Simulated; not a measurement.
Relaxed Mg2Si (antifluorite type, space group Fm-3m):

```yaml
crystal:
  lattice:
    - [0.00000, 3.18242, 3.18242]
    - [3.18242, 0.00000, 3.18242]
    - [3.18242, 3.18242, 0.00000]
  atoms:
    - { symbol: Si, position: [0.00000, 0.00000, 0.00000] }
    - { symbol: Mg, position: [0.25000, 0.25000, 0.25000] }
    - { symbol: Mg, position: [0.75000, 0.75000, 0.75000] }
```

Scan: atom 1 (Si, nearest neighbour Mg at 2.756 Å; its periodic images, 4.5 Å or more away, move with it) is displaced along Cartesian [110], direction (0.707, 0.707, 0.000) in Cartesian axes, by s. The other atoms stay.

Calculation: PBE (plane waves to 420 eV, PAW, scalar-relativistic). k mesh 7×7×7 (Γ-centred), Fermi-Dirac smearing 0.05 eV. The energy includes the smearing's −TS. Mg2Si was relaxed with its symmetry unable to fall. ΔE is measured from the undisplaced structure.

```json
[
 {"s (Å)": "-0.550", "ΔE (meV/cell)": "873"},
 {"s (Å)": "-0.440", "ΔE (meV/cell)": "withheld"},
 {"s (Å)": "-0.330", "ΔE (meV/cell)": "283"},
 {"s (Å)": "-0.220", "ΔE (meV/cell)": "121"},
 {"s (Å)": "-0.110", "ΔE (meV/cell)": "30"},
 {"s (Å)": "0.000", "ΔE (meV/cell)": "0"},
 {"s (Å)": "0.110", "ΔE (meV/cell)": "30"},
 {"s (Å)": "0.220", "ΔE (meV/cell)": "121"},
 {"s (Å)": "0.330", "ΔE (meV/cell)": "283"},
 {"s (Å)": "0.440", "ΔE (meV/cell)": "withheld"},
 {"s (Å)": "0.550", "ΔE (meV/cell)": "873"}
]
```

### Question
Fit an even polynomial form (powers 2, 4) to the given rows and predict ΔE at s = 0.440.

### Answer
Least squares on the 9 given rows: ΔE = (2435)·s² + (1491)·s⁴, in meV/cell with s in Å; root-mean-square residual 0.2 meV/cell. At 0.440 the fit gives 527 meV/cell; the calculation gives 528 meV/cell, so the interpolation is off by -1 (-0.2 %). The quadratic term alone would give 471 meV/cell.

(A displaced cell: forces are minus the slopes of the energy, force constants its curvatures, and phonons follow from these.)
